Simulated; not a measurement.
**ThCd2, one cell by several methods**

```
Th Cd
1.0
     5.08946    0.00000    0.00000
    -2.54473    4.40760    0.00000
     0.00000    0.00000    3.38965
Th Cd
1 2
Direct
  0.00000 0.00000 0.00000
  0.33333 0.66667 0.50000
  0.66667 0.33333 0.50000
```

Atom numbers follow the list: Th1, Cd2, Cd3.

The conventional cell has a = 5.089 Å, b = 5.089 Å, c = 3.390 Å, α = 90.00°, β = 90.00°, γ = 120.00°. Th (atom 1) has 2 Th at 3.39 Å and 12 Cd at 3.39 Å as nearest neighbours. Cd (atom 2) is surrounded by 3 Cd at 2.94 Å.

Structure from Materials Project entry mp-1210 (possibly hypothetical), not relaxed further.

Spin–orbit coupling is left out, though it moves levels of the heavy atoms by tenths of an eV or more.

All numbers are computed: DFT, LDA, PAW with the program's default frozen-core files, scalar-relativistic; DFT, LDA, all-electron PAW with datasets made for the crystal, scalar-relativistic; DFT, LDA, all-electron LAPW, scalar-relativistic.

For PAW: a Γ-centred 9×9×12 k mesh, Fermi–Dirac smearing of 0.05 eV, cutoff 420 eV, no spin polarisation; the PAW files were made with PBE, and the program remakes their frozen cores for this functional. The crystal-made all-electron datasets (AE datasets) take a cutoff of 280 eV at this cell. LAPW targets a basis error of 0.5 meV/atom. The runs share mesh, smearing and spin set-up. Plane-wave (PAW) pressures include the program's estimate of the Pulay term.

Stress and pressure are positive in compression.

Spin–orbit coupling is left out, which moves gradients at and beside heavy atoms by some per cent and at worst by a factor of two.

In a metal, gradients converge slowly with the k mesh: the values move by tens of per cent from one mesh to another, at times in sign, so only the comparison on one mesh counts.

Levels count from the Fermi level.

| quantity | PAW | AE datasets | LAPW |
| --- | --- | --- | --- |
| pressure (GPa) | -5.08 | -5.06 | -5.06 |
| stress xx (GPa) | -5.70 | -5.68 | -5.68 |
| stress zz (GPa) | -3.84 | -3.81 | -3.80 |
| highest filled level at M (eV) | -0.376 | -0.375 | -0.375 |
| lowest empty level at M (eV) | 0.897 | 0.894 | 0.894 |
| highest filled level at A (eV) | -0.350 | -0.351 | -0.351 |
| lowest empty level at A (eV) | 0.395 | 0.400 | 0.400 |
| highest filled level at L (eV) | -0.455 | -0.456 | -0.456 |
| lowest empty level at L (eV) | 1.326 | 1.335 | 1.335 |
| largest principal field gradient Vzz at Th1 (10²¹ V/m²) | 18.72 | 17.88 | – |
| largest principal field gradient Vzz at Cd2 (10²¹ V/m²) | 4.49 | 4.58 | – |

PAW's pressure differs from the LAPW value by -0.03 GPa. Datasets made for the crystal and LAPW share parts of one code, so their agreement isn't an independent check.

Timing: 3 timed runs behind this (inputs of 3 atoms) took 29 to 92 s of wall time each, on one thread (processor not recorded). The program was a development build.
